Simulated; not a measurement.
A run. Input:

Input:
```yaml
crystal:
  lattice:
    - [3.7851374933, 0.0, 0.0]
    - [-1.8925687467, 3.278025226, 0.0]
    - [0.0, 0.0, 6.0831965759]
  atoms:
    - { symbol: Na, position: [0.3333333333, 0.6666666667, 0.25] }
    - { symbol: Na, position: [0.6666666667, 0.3333333333, 0.75] }
kpoints:
  mp_grid: { grid: [12, 12, 7] }
hamiltonian:
  xc: r2scan
  dispersion: d4
  pseudopotentials: { kind: paw }
scf:
  occupations: { method: gaussian, width: 0.1 }
relax:
  f_tol: 0.01
  max_steps: 60
  cell: { stress_tol: 0.004 }
output: { eigenvalues: true }
```

Output (shortened):

```
Pseudopotential: Na, paw, valence charge 9
Functional definition: r2SCAN
Crystal: 2 atoms, lattice volume = 75.479 Å³
Basis set: ecut = 500 eV, 1907 PW (Γ), exchange–correlation on 120×120×180 points (64 copies of the dense FFT grid, shifted against one another)
Bands: 13, of which v1, the nominal top of the filled ones, is band 9 counted from 1 (8 counted from 0)
Symmetry: 24 space group operations
Space group: P63/mmc (ITA 194), of the structure as read, at distance tolerance 4.2e-5 Å
k-points: 76 of 1008
SCF iter   1: F=—  HF=-2977.249142 eV  |F-HF|=—  |Δ(HF+E_count)|=         —  Δρ=7.14e-3  dr2=1.72e-2  dr2_τ=2.35e-4  ethr=1.77e-3  ⟨swp⟩=3.9  Hψ=4897  notcnv=0
preconditioner: auto → Kerker (q_TF=auto, 2.148 Å⁻¹)
SCF iter   2: F=—  HF=-2977.239388 eV  |F-HF|=—  |Δ(HF+E_count)|=   9.75e-3  Δρ=2.38e-3  dr2=2.25e-3  dr2_τ=6.11e-4  ethr=9.54e-5  ⟨swp⟩=2.0  Hψ=2559  notcnv=0  defer=10
SCF iter   3: F=—  HF=-2977.239807 eV  |F-HF|=—  |Δ(HF+E_count)|=   4.18e-4  Δρ=6.26e-4  dr2=1.92e-4  dr2_τ=3.60e-5  ethr=1.25e-5  ⟨swp⟩=2.0  Hψ=1661  notcnv=0  defer=10
SCF iter   4: F=—  HF=-2977.240075 eV  |F-HF|=—  |Δ(HF+E_count)|=   2.69e-4  Δρ=8.47e-5  dr2=8.43e-6  dr2_τ=4.11e-7  ethr=1.07e-6  ⟨swp⟩=2.0  Hψ=1195  notcnv=0  defer=10
SCF iter   5: F=—  HF=-2977.240077 eV  |F-HF|=—  |Δ(HF+E_count)|=   1.62e-6  Δρ=2.51e-5  dr2=9.70e-7  dr2_τ=3.55e-8  ethr=4.68e-8  ⟨swp⟩=1.8  Hψ=1095  notcnv=0  defer=10
SCF iter   6: F=-2977.240077 eV  HF=-2977.240077 eV  |F-HF|=2.98e-8  |Δ(HF+E_count)|=   3.89e-7  Δρ=5.79e-6  dr2=2.18e-8  dr2_τ=1.98e-9  ethr=5.56e-10  ⟨swp⟩=3.8  Hψ=3955  notcnv=0
SCF 1 converged in 6 iterations: F = -2977.240077 eV  dr2 = 2.18e-8
relax step   1: F+E_penalty+E_count = -2977.24007675 eV  Δ(F+E_penalty+E_count) = +0.000e0 eV  max|allowed force component| = 7.951e-19 eV/Å  Δτ_max = 0.0000 Å  P = -0.017 GPa  Ω = 75.479 Å³  (6 SCF iters, dr2 threshold 1.00e-7 eV, accepted)
Crystal: 2 atoms, lattice volume = 75.445 Å³
iter 1 solved again at ethr=1.35e-9 eV; its pass at ethr=3.10e-3 eV (dr2=2.42e-7 eV) is discarded
SCF iter   1: F=—  HF=-2977.240089 eV  |F-HF|=—  |Δ(HF+E_count)|=         —  Δρ=9.77e-6  dr2=8.02e-8  dr2_τ=3.44e-6  ethr=1.35e-9  ⟨swp⟩=3.0  Hψ=7164  notcnv=0
preconditioner: auto → Kerker (q_TF=auto, 2.149 Å⁻¹)
SCF iter   2: F=—  HF=-2977.240106 eV  |F-HF|=—  |Δ(HF+E_count)|=   1.70e-5  Δρ=7.56e-6  dr2=3.91e-8  dr2_τ=4.64e-9  ethr=4.46e-10  ⟨swp⟩=2.7  Hψ=1756  notcnv=0
SCF iter   3: F=—  HF=-2977.240106 eV  |F-HF|=—  |Δ(HF+E_count)|=   4.33e-8  Δρ=4.04e-6  dr2=1.75e-8  dr2_τ=1.02e-9  ethr=2.17e-10  ⟨swp⟩=2.7  Hψ=1672  notcnv=0
SCF iter   4: F=-2977.240106 eV  HF=-2977.240106 eV  |F-HF|=2.24e-9  |Δ(HF+E_count)|=   9.48e-9  Δρ=2.04e-6  dr2=1.51e-9  dr2_τ=3.69e-10  ethr=2.68e-11  ⟨swp⟩=2.6  Hψ=3679  notcnv=0
SCF 2 converged in 4 iterations: F = -2977.240106 eV  dr2 = 1.51e-9
relax step   2: F+E_penalty+E_count = -2977.24010595 eV  Δ(F+E_penalty+E_count) = -2.919e-5 eV  max|allowed force component| = 1.446e-18 eV/Å  Δτ_max = 0.0000 Å  P = -0.013 GPa  Ω = 75.445 Å³  energy of the carried Pulay correction = +1.710e-6 eV  (4 SCF …
Crystal: 2 atoms, lattice volume = 75.300 Å³
Basis set: ecut = 500 eV, 1883 PW (Γ), exchange–correlation on 120×120×180 points (64 copies of the dense FFT grid, shifted against one another)
iter 1 solved again at ethr=2.60e-8 eV; its pass at ethr=3.10e-3 eV (dr2=4.68e-6 eV) is discarded
SCF iter   1: F=—  HF=-2977.239818 eV  |F-HF|=—  |Δ(HF+E_count)|=         —  Δρ=4.19e-5  dr2=1.49e-6  dr2_τ=7.05e-5  ethr=2.60e-8  ⟨swp⟩=3.0  Hψ=7178  notcnv=0
preconditioner: auto → Kerker (q_TF=auto, 2.149 Å⁻¹)
SCF iter   2: F=—  HF=-2977.240169 eV  |F-HF|=—  |Δ(HF+E_count)|=   3.51e-4  Δρ=2.81e-5  dr2=6.94e-7  dr2_τ=7.52e-8  ethr=8.30e-9  ⟨swp⟩=2.7  Hψ=1756  notcnv=0
SCF iter   3: F=—  HF=-2977.240169 eV  |F-HF|=—  |Δ(HF+E_count)|=   6.75e-7  Δρ=1.72e-5  dr2=3.67e-7  dr2_τ=1.46e-8  ethr=3.86e-9  ⟨swp⟩=2.6  Hψ=1682  notcnv=0
SCF iter   4: F=—  HF=-2977.240169 eV  |F-HF|=—  |Δ(HF+E_count)|=   1.42e-7  Δρ=7.39e-6  dr2=4.16e-8  dr2_τ=3.99e-9  ethr=2.04e-9  ⟨swp⟩=2.7  Hψ=1675  notcnv=0
SCF iter   5: F=—  HF=-2977.240169 eV  |F-HF|=—  |Δ(HF+E_count)|=   2.65e-8  Δρ=6.44e-6  dr2=1.23e-8  dr2_τ=3.50e-9  ethr=2.31e-10  ⟨swp⟩=1.7  Hψ=1064  notcnv=0
SCF iter   6: F=-2977.240169 eV  HF=-2977.240169 eV  |F-HF|=2.49e-9  |Δ(HF+E_count)|=   1.92e-8  Δρ=2.59e-6  dr2=2.19e-9  dr2_τ=5.20e-10  ethr=1.78e-11  ⟨swp⟩=2.7  Hψ=3709  notcnv=0
SCF 3 converged in 6 iterations: F = -2977.240169 eV  dr2 = 2.19e-9
relax step   3: F+E_penalty+E_count = -2977.24016943 eV  Δ(F+E_penalty+E_count) = -6.349e-5 eV  max|allowed force component| = 7.951e-19 eV/Å  Δτ_max = 0.0000 Å  P = +0.001 GPa  Ω = 75.300 Å³  energy of the carried Pulay correction = +9.162e-6 eV  (6 SCF …
Crystal: 2 atoms, lattice volume = 75.300 Å³
iter 1 solved again at ethr=8.84e-10 eV; its pass at ethr=3.10e-3 eV (dr2=1.59e-7 eV) is discarded
SCF iter   1: F=—  HF=-2977.240177 eV  |F-HF|=—  |Δ(HF+E_count)|=         —  Δρ=4.31e-5  dr2=2.72e-8  dr2_τ=5.64e-9  ethr=8.84e-10  ⟨swp⟩=4.0  Hψ=8032  notcnv=0
preconditioner: auto → Kerker (q_TF=auto, 2.149 Å⁻¹)
SCF iter   2: F=—  HF=-2977.240166 eV  |F-HF|=—  |Δ(HF+E_count)|=   1.05e-5  Δρ=2.17e-5  dr2=7.33e-9  dr2_τ=1.01e-7  ethr=1.51e-10  ⟨swp⟩=2.0  Hψ=1680  notcnv=0
SCF iter   3: F=—  HF=-2977.240162 eV  |F-HF|=—  |Δ(HF+E_count)|=   4.46e-6  Δρ=9.34e-7  dr2=3.02e-10  dr2_τ=1.55e-10  ethr=4.07e-11  ⟨swp⟩=2.0  Hψ=1680  notcnv=0
SCF iter   4: F=—  HF=-2977.240162 eV  |F-HF|=—  |Δ(HF+E_count)|=   2.60e-9  Δρ=4.61e-7  dr2=1.96e-10  dr2_τ=1.89e-11  ethr=1.68e-12  ⟨swp⟩=2.0  Hψ=1680  notcnv=0
SCF iter   5: F=—  HF=-2977.240162 eV  |F-HF|=—  |Δ(HF+E_count)|=  6.49e-10  Δρ=2.92e-7  dr2=1.03e-10  dr2_τ=4.95e-12  ethr=1.09e-12  ⟨swp⟩=2.2  Hψ=1489  notcnv=0
SCF iter   6: F=—  HF=-2977.240162 eV  |F-HF|=—  |Δ(HF+E_count)|=  1.94e-10  Δρ=8.12e-8  dr2=9.44e-12  dr2_τ=4.91e-13  ethr=5.70e-13 (applied; sched 1.00e-12)  ⟨swp⟩=2.2  Hψ=1558  notcnv=0
SCF iter   7: F=—  HF=-2977.240162 eV  |F-HF|=—  |Δ(HF+E_count)|=  2.55e-11  Δρ=3.29e-8  dr2=1.46e-12  dr2_τ=7.44e-14  ethr=5.25e-14 (applied; sched 1.00e-12)  ⟨swp⟩=2.1  Hψ=1524  notcnv=0
SCF iter   8: F=—  HF=-2977.240162 eV  |F-HF|=—  |Δ(HF+E_count)|=  2.73e-12  Δρ=1.79e-8  dr2=4.05e-13  dr2_τ=2.41e-14  ethr=8.09e-15 (applied; sched 1.00e-12)  ⟨swp⟩=2.2  Hψ=1490  notcnv=0
SCF iter   9: F=-2977.240162 eV  HF=-2977.240162 eV  |F-HF|=0.00e0  |Δ(HF+E_count)|=  1.36e-12  Δρ=3.78e-9  dr2=1.80e-14  dr2_τ=9.11e-16  ethr=1.00e-12  ⟨swp⟩=4.0  Hψ=3347  notcnv=0
SCF 4 converged in 9 iterations: F = -2977.240162 eV  dr2 = 1.80e-14
relax step   4: F+E_penalty+E_count = -2977.24016159 eV  Δ(F+E_penalty+E_count) = +7.847e-6 eV  max|allowed force component| = 1.156e-18 eV/Å  Δτ_max = 0.0000 Å  P = +0.001 GPa  Ω = 75.300 Å³  stress off target by 1.62e-3 GPa  SCF on the basis re-selected at …
basis re-selected at this cell: Δ(F+E_penalty+E_count) = +7.847e-6 eV, ΔP =  0.000 GPa vs the last step
the relaxation is at rest under the 24 symmetry operations that the run kept from its start: a minimum is not shown …
dispersion: the relaxed geometry stands within reach of a switch of an atom's C6, across which e_disp changes (each atom's share, over what another start of …
SCF converged after 9 iterations
Free energy (F): -2977.240162 eV
Harris-Foulkes:  -2977.240162 eV  (|F-HF|=0.00e0)
Internal energy: -2977.235770 eV  (E = F + TS)
E sigma→0 (E₀):  -2977.237966 eV
Entropy (-TS):   -0.004392 eV (-2.196 meV/atom)
Fermi energy:    1.701813 eV
--- Per-component energies (eV) ---
  E_band       = -505.511080
  E_kinetic    = 240.227563
  E_local      = -2900.547947  (includes V_loc(G=0)·N_el)
  E_nonlocal   = 231.798869
  E_hartree    = 1063.370676
  E_xc         = -71.450619
  E_vxc        = -107.532516  (∫ρ·V_xc dr)
  E_paw        = -535.503324  (= ΣΔE_a)
  E_vpaw       = -105.888410  (= ΣTr[D̂ρ^β])
  E_aug_tail   = -0.000002  (compensation charges beyond the density's cutoff)
  E_vtau       = 9.690012  (kinetic-family band-sum trace: ∫τ·v_τ [+ j·A + Jᵃ·Aᵃ] dr)
  E_ewald      = -1005.069482
  E_disp       = -0.008970  (pairwise vdW)
  E_core_change = -0.052535  (= ΣΔE_core)
  E_smearing   = -0.004392  (= −TS)
  E_closure    = 0.000000  (closes the sum)
  Σ components = -2977.240162   (vs F -2977.240162, Δ=0.00e0)
  [band-id]    e_kinetic+e_local+e_nonlocal+2·e_hartree+e_vxc+e_vpaw+e_augmentation_tail+e_vtau = -505.511077   (vs E_band -505.511080, Δ=2.82e-6)
--- Forces (eV/Å), atoms counted from 1 ---
  atom   1  Na     0.00000000     0.00000000     0.00000000
  atom   2  Na     0.00000000     0.00000000     0.00000000
  max |Σ_I F_I| component: 1.45e-19 eV/Å
--- Stress (GPa, compression-positive) ---
        0.000756       0.000000       0.000000
        0.000000       0.000756       0.000000
        0.000000       0.000000       0.001616
  P = ⅓ Tr σ = 0.0010 GPa (0.010 kbar)
--- Band table (eV; the first three rows and the last of 76) ---
  k-point 0: bands = ["-53.8301", "-53.8283", "-24.2597", "-24.2293", "-24.2293", "-24.2246", "-24.2243", "-24.2243", "-1.7733", "2.2417", "2.9194", "12.2773", "12.2773"]
  k-point 1: bands = ["-53.8300", "-53.8284", "-24.2580", "-24.2290", "-24.2290", "-24.2263", "-24.2246", "-24.2246", "-1.6821", "1.4053", "3.9122", "12.1997", "12.3440"]
  k-point 2: bands = ["-53.8298", "-53.8287", "-24.2531", "-24.2313", "-24.2284", "-24.2284", "-24.2253", "-24.2253", "-1.4095", "0.4608", "5.3255", "10.4415", "12.5326"]
  k-point 75: bands = ["-53.8280", "-53.8280", "-24.2516", "-24.2516", "-24.2454", "-24.2430", "-24.2310", "-24.2310", "3.7203", "3.7919", "3.7919", "4.3099", "5.2911"]
--- Relaxed structure (3 steps of the walk, 3 accepted, 1 SCFs on fresh bases) ---
  F+E_penalty+E_count = -2977.24016159 eV   max|allowed force component| = 1.156e-18 eV/Å   (the final SCF, on the basis selected at the relaxed cell)
  cell:  # Å, volume = 75.3000 Å³
    - [3.7748158028081185, 2.8788889273128456e-11, 0.0]
    - [-1.887407901428991, 3.2690863798243863, 0.0]
    - [0.0, 0.0, 6.1020059121317916]
  atoms:
    - { symbol: Na, position: [0.3333333333333332, 0.6666666666666664, 0.24999999999999997] }
    - { symbol: Na, position: [0.6666666666666666, 0.3333333333333332, 0.7499999999999999] }
```

Cost: very roughly 30 core-seconds on shared cores.

Space group P6_3/mmc (hcp (Mg type)). The workflow started from a Materials Project entry (that database holds measured and hypothetical structures alike); the Crystallography Open Database files this formula in space group No. 194, but the cells were not matched. It is not the phase usual at ambient conditions (space group No. 229). Symmetry was held in the r²SCAN+D4 relaxation; whether a distortion lowers the energy is not shown. The pairwise dispersion correction was not fitted to metals.

Potentials: the later of the program's two PAW sets.

The program is a plane-wave DFT code.
